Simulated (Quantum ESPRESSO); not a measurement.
**Quadrupole interaction in LiSO3F**

```yaml
crystal:
  lattice:
    - [4.30623, -3.84424, 0.00000]
    - [4.30623, 3.84424, 0.00000]
    - [-0.15160, 0.00000, 5.30553]
  atoms:
    - { symbol: Li, position: [0.80712, 0.19288, 0.00000] }
    - { symbol: Li, position: [0.19288, 0.80712, 0.00000] }
    - { symbol: S, position: [0.70806, 0.70806, 0.74443] }
    - { symbol: S, position: [0.29194, 0.29194, 0.25557] }
    - { symbol: O, position: [0.21432, 0.53444, 0.21068] }
    - { symbol: O, position: [0.78568, 0.46556, 0.78932] }
    - { symbol: O, position: [0.46556, 0.78568, 0.78932] }
    - { symbol: O, position: [0.53444, 0.21432, 0.21068] }
    - { symbol: O, position: [0.13062, 0.13062, 0.15837] }
    - { symbol: O, position: [0.86938, 0.86938, 0.84163] }
    - { symbol: F, position: [0.72845, 0.72845, 0.44577] }
    - { symbol: F, position: [0.27155, 0.27155, 0.55423] }
```
Geometry: a computed entry of the Materials Project; it was not checked against measured cells. It is LiSO3F in C2/m; whether this form has been observed was not checked. Stability against distortions was not tested. Forces on the atoms reach 0.26 eV/Å at this level.

Principal values are ordered |Vxx| ≤ |Vyy| ≤ |Vzz|, η = (Vxx − Vyy)/Vzz, and C_Q = eQVzz/h is given by its size. Cores are frozen. Against all-electron runs on small test molecules, this scheme's |Vzz| missed by −3 % on S, −2 to +6 % on O, −6 to +4 % (−29 % in KF) on F. Static lattice: thermal averaging is not included.

Quadrupole moments taken as inputs (sizes, barn, from the tables of PySCF and pymatgen): ⁷Li 0.0401, ³³S 0.0678, ¹⁷O 0.0256.

Task: What do the calculations give at each independent site (field gradients by the PAW reconstruction of the field gradient on a scalar-relativistic PBE ground state (a modified build of Quantum ESPRESSO, JTH datasets), 22.5 Ha, k-mesh 4×4×4 through Γ)?

Result: 
| site | site symmetry | Vzz (10²¹ V/m²) | η_Q | ∣C_Q∣ (MHz) |
|---|---|---|---|---|
| Li (atoms 1, 2) | 2 | under 0.2 | – | under 0.19 (⁷Li) |
| S (atoms 3, 4) | m | 8.66 | 0.15 | 14.2 (³³S) |
| O1 (atoms 5, 6, 7, 8) | 1 | 13.19 | 0.22 | 8.16 (¹⁷O) |
| O2 (atoms 9, 10) | m | 13.77 | 0.11 | 8.52 (¹⁷O) |
| F (atoms 11, 12) | m | 25.10 | 0.02 | – |
